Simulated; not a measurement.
Theory: DFT PBE, scalar-relativistic, plane waves, PAW. Settings: cutoff 420 eV, Γ-centred meshes spaced at most about 0.3 Å⁻¹, and about 0.25 Å⁻¹ or finer for metals (2π included), Gaussian smearing. Collinear spin in cells that started with moments and kept them past the coarse steps, no spin elsewhere.

All energies are static (0 K, no zero-point motion). Lower structures may exist.

Question: Order these relaxed structures of MnB4 by energy, lowest first, with the energy over the lowest of them.
1.

```cif
data_structure
_symmetry_space_group_name_H-M 'P6mm'
_symmetry_Int_Tables_number 183
_cell_length_a 3.4559
_cell_length_b 3.4559
_cell_length_c 4.3484
_cell_angle_alpha 90.000
_cell_angle_beta 90.000
_cell_angle_gamma 120.000
_cell_volume 44.98
loop_
_atom_site_label
_atom_site_type_symbol
_atom_site_symmetry_multiplicity
_atom_site_Wyckoff_symbol
_atom_site_fract_x
_atom_site_fract_y
_atom_site_fract_z
_atom_site_occupancy
Mn1 Mn 1 a 0.00000 0.00000 0.28713 1
B1 B 1 a 0.00000 0.00000 0.79655 1
B2 B 3 c 0.50000 0.00000 0.60985 1
```

2.

```cif
data_structure
_symmetry_space_group_name_H-M 'Pnnm'
_symmetry_Int_Tables_number 58
_cell_length_a 4.6077
_cell_length_b 5.3555
_cell_length_c 2.9389
_cell_angle_alpha 90.000
_cell_angle_beta 90.000
_cell_angle_gamma 90.000
_cell_volume 72.52
loop_
_atom_site_label
_atom_site_type_symbol
_atom_site_symmetry_multiplicity
_atom_site_Wyckoff_symbol
_atom_site_fract_x
_atom_site_fract_y
_atom_site_fract_z
_atom_site_occupancy
Mn1 Mn 2 a 0.50000 0.50000 0.50000 1
B1 B 4 g 0.66586 0.86843 0.50000 1
B2 B 4 g 0.73500 0.18334 0.50000 1
```

3.

```cif
data_structure
_symmetry_space_group_name_H-M 'P-1'
_symmetry_Int_Tables_number 2
_cell_length_a 3.8565
_cell_length_b 3.8970
_cell_length_c 3.8990
_cell_angle_alpha 60.033
_cell_angle_beta 83.668
_cell_angle_gamma 79.629
_cell_volume 49.92
loop_
_atom_site_label
_atom_site_type_symbol
_atom_site_symmetry_multiplicity
_atom_site_Wyckoff_symbol
_atom_site_fract_x
_atom_site_fract_y
_atom_site_fract_z
_atom_site_occupancy
Mn1 Mn 1 a 0.00000 0.00000 0.00000 1
B1 B 1 g 0.00000 0.50000 0.50000 1
B2 B 1 b 0.00000 0.00000 0.50000 1
B3 B 1 c 0.00000 0.50000 0.00000 1
B4 B 1 d 0.50000 0.00000 0.00000 1
```

4.

```cif
data_structure
_symmetry_space_group_name_H-M 'Im-3m'
_symmetry_Int_Tables_number 229
_cell_length_a 4.4514
_cell_length_b 4.4514
_cell_length_c 4.4514
_cell_angle_alpha 90.000
_cell_angle_beta 90.000
_cell_angle_gamma 90.000
_cell_volume 88.21
loop_
_atom_site_label
_atom_site_type_symbol
_atom_site_symmetry_multiplicity
_atom_site_Wyckoff_symbol
_atom_site_fract_x
_atom_site_fract_y
_atom_site_fract_z
_atom_site_occupancy
Mn1 Mn 2 a 0.00000 0.00000 0.00000 1
B1 B 8 c 0.25000 0.25000 0.25000 1
```

Answer: 2 (0 meV/atom), 3 (720 meV/atom), 4 (781 meV/atom), 1 (887 meV/atom). Forms: 2 Pnnm, moments up to 0.5 μB; 3 P-1, no spin; 4 Im-3m, no spin; 1 P6mm, moments up to 2.3 μB. Counting B atoms around Mn (those within 1.25 times the shortest such distance or 1.15 times the sum of covalent radii, 1.27 where that leaves under three): cell 2 has Mn 12; cell 3 has Mn 8; cell 4 has Mn 8; cell 1 has Mn 8. Cell 2 holds B–B bonds in all directions (shortest 1.72 Å); cell 3 holds B–B nets (shortest 1.95 Å); cell 1 holds B–B nets (shortest 1.73 Å) (bonds between like non-metal atoms; other contacts aren't counted).

Another magnetic order may lie lower. The Pnnm cell at 7.3 Å³/atom was relaxed from a Materials Project cell. Trial moments died out on the coarse mesh in P-1 and Im-3m; another magnetic start might hold. Cells relaxed within their symmetry can be saddle points. The part of the Crystallography Open Database at hand lists MnB4 in space group No. 12, which no cell shown has. Some candidate types were left out of the draw beforehand, so a known form may be missing.

Wall-clock times, where recorded: PBE single point (3 runs, 5 atoms), 3.8 to 19 s each; PBE cell relaxation (4 runs, 5 to 10 atoms), 16 s to 12 min each. They ran on one thread of Arm Neoverse V2. Launch command: `dft run input.yaml --threads 1 --pin off --max-ram 2560MiB --backend cpu --events-out ev --progress --plain --runs-dir out`. This isn't a like-for-like benchmark. The hosts were shared with other jobs. The program was a development build.
